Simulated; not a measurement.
**Is this Y₂AlN₃ stable against decomposition?**

The calculation used DFT PBE, scalar-relativistic, plane waves, PAW. Settings: cutoff 420 eV, Γ-centred meshes spaced at most about 0.3 Å⁻¹ (2π included), Gaussian smearing. No spin polarisation.

Energies over the elements count from the elements' standard structures at the same level (N₂ as a molecule), with no fitted energy shifts.

All energies are static (0 K, no zero-point motion).

The competitors are the elements and 8 reference phases of this chemical system (from databases or known types: AlN, Y2Al, Y3Al2, YAl, YAl2, YAl2N3, YAl3, YN), relaxed at the same level; other known phases may be missing.

The candidate was reached from: Y and Al ordered on rock salt sites.

```
Y Al N
1.0
    -1.69474    1.69474    6.88310
     1.69474   -1.69474    6.88310
     1.69474    1.69474   -6.88310
Y Al N
2 1 3
Direct
  0.65822 0.65822 0.00000
  0.34178 0.34178 0.00000
  0.00000 0.00000 0.00000
  0.84898 0.84898 0.00000
  0.50000 0.50000 0.00000
  0.15102 0.15102 0.00000
```

The lowest competing mixture at this composition:

```tsv
phase	space group	source	share of atoms	ΔE_f (eV/atom)
AlN	P6_3mc (No. 186)	COD	0.3333	-1.368
YN	Fm-3m (No. 225)	textbook type	0.6667	-1.699
```

Question: What are the hull's energy here, the candidate's formation energy and its margin?

Answer: The hull lies at -1.589 eV/atom, the weighted sum of the last column. The candidate has -1.254 eV/atom, which is 0.33 eV/atom above it (0.34 eV/atom from unrounded values). The candidate matches no cell in the subsets of the Crystallography Open Database and the Materials Project at hand. A phase this far over the hull is unlikely to be made.
